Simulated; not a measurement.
Hf$_{3}$Ge$_{2}$ (space group P4/mbm)

```xyz
10
Lattice="7.0184 0.0000 0.0000 0.0000 7.0184 0.0000 0.0000 0.0000 3.6146" Properties=species:S:1:pos:R:3 pbc="T T T"
Hf     0.0000     0.0000     0.0000
Hf     3.5092     3.5092     0.0000
Hf     1.1996     4.7088     1.8073
Hf     5.8188     2.3096     1.8073
Hf     2.3096     1.1996     1.8073
Hf     4.7088     5.8188     1.8073
Ge     4.4220     0.9129     0.0000
Ge     2.5963     6.1055     0.0000
Ge     6.1055     4.4220     0.0000
Ge     0.9129     2.5963     0.0000
```

The slice is a (010) plane (indices of the conventional cell) through the point (0.171, 0.671, 0.500) (fractional), spanned by u = [001] and v = [100] in vectors of this cell: u (3.61 Å) and v (7.02 Å, at 90° to u). It covers one period; positions are fractions (u, v).

All values below come from LDA (plane waves to 420 eV, PAW, scalar-relativistic). k mesh 7×7×13. Inside the PAW spheres the values are not all-electron values, and peaks at nuclei hang on which shells count as valence. Hf3Ge2 is run without spin polarisation. Hf3Ge2 was relaxed with its symmetry unable to fall. Spin-orbit coupling is left out, though Hf is heavy. This structure of Hf3Ge2 comes from the Materials Project and wasn't matched to a measured cell, so whether it has been observed is unchecked.

**Question.** Sketch the electrostatic potential energy of an electron, from the cell's mean on this plane as a map.

**Answer.** 
```
|xxxxxxxx1166886611xxxxxx|
|xxxxxx00337788773300xxxx|
|xxxx001144555555441100xx|
|000022332200xx0022332200|
|66665522xxxxxxxxxx225566|
|88886600xxxxxxxxxx006688|
|888855xxxxxxxxxxxxxx5588|
|777755xxxxxxxxxxxxxx5577|
|55554400xxxxxxxxxx004455|
|1122333300xxxxxx00333322|
|000022445544334455442200|
|000022556666666666552200|
|000022556666666666552200|
|223344555544444455554433|
|666666554422112244556666|
|888877663311001133667788|
|999988774411001144778899|
|999988775533223355778899|
|667777776655445566777777|
|000033556666666666553300|
|xxxx001155777777551100xx|
|xxxxxx00337788773300xxxx|
|xxxxxxxx1166886611xxxxxx|
|xxxxxxxx0066886600xxxxxx|
```
Scale: ten equal steps from 2.00 (start of '0') to 10.97 (end of '9'), in the order '0123456789'. Values: electrostatic potential energy of an electron, from the cell's mean, in eV. The map has 12 points along u (two characters each, u = 0 at the left) and 24 along v (v = 0 in the bottom row). Points within 1 Å of a nucleus are blanked (x), as the pseudised field means little there. Values under 2 eV are set to 2. The zero, the cell's mean, hangs on the PAW cores.
